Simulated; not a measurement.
LaScO3:
```yaml
crystal:
  lattice:
    - [5.83529, 0.00000, 0.00000]
    - [0.00000, 8.14342, 0.00000]
    - [0.00000, 0.00000, 5.69791]
  atoms:
    - { symbol: La, position: [0.95425, 0.25000, 0.01184] }
    - { symbol: La, position: [0.04575, 0.75000, 0.98816] }
    - { symbol: La, position: [0.54575, 0.75000, 0.51184] }
    - { symbol: La, position: [0.45425, 0.25000, 0.48816] }
    - { symbol: O, position: [0.29667, 0.94616, 0.70352] }
    - { symbol: O, position: [0.70333, 0.44616, 0.29648] }
    - { symbol: O, position: [0.20333, 0.05384, 0.20352] }
    - { symbol: O, position: [0.79667, 0.55384, 0.79648] }
    - { symbol: O, position: [0.70333, 0.05384, 0.29648] }
    - { symbol: O, position: [0.29667, 0.55384, 0.70352] }
    - { symbol: O, position: [0.79667, 0.94616, 0.79648] }
    - { symbol: O, position: [0.20333, 0.44616, 0.20352] }
    - { symbol: Sc, position: [0.50000, 0.00000, 0.00000] }
    - { symbol: Sc, position: [0.50000, 0.50000, 0.00000] }
    - { symbol: Sc, position: [0.00000, 0.00000, 0.50000] }
    - { symbol: Sc, position: [0.00000, 0.50000, 0.50000] }
    - { symbol: O, position: [0.53504, 0.25000, 0.89888] }
    - { symbol: O, position: [0.46496, 0.75000, 0.10112] }
    - { symbol: O, position: [0.96496, 0.75000, 0.39888] }
    - { symbol: O, position: [0.03504, 0.25000, 0.60112] }
```

This is the PBE-relaxed structure. x, y and z are the axes in which the lattice vectors are written.

### Question
All from PBE in a plane-wave PAW code, unless another level is named. Give the hole effective mass.

### Answer
0.45 along x (mₑ).

### Question
What about the electron effective mass?

### Answer
1.0, 1.3, 2.0 mₑ (principal values).

### Question
And the formation energy from the elements (no fitted shifts)?

### Answer
-3.50 eV/atom.

### Question
And the band gap?

### Answer
3.92 eV (direct).

### Question
Next, the valence-band maximum?

### Answer
at Γ.

Space group Pnma. The cell was relaxed with PBE under the symmetry of its start. No spin polarisation was allowed. The references are the lowest solids computed at this level, not always the standard phases (solids in place of the gases). Scalar-relativistic: spin–orbit coupling is off unless named, which matters more the heavier the elements.

Potentials: the later of the program's two PAW sets.
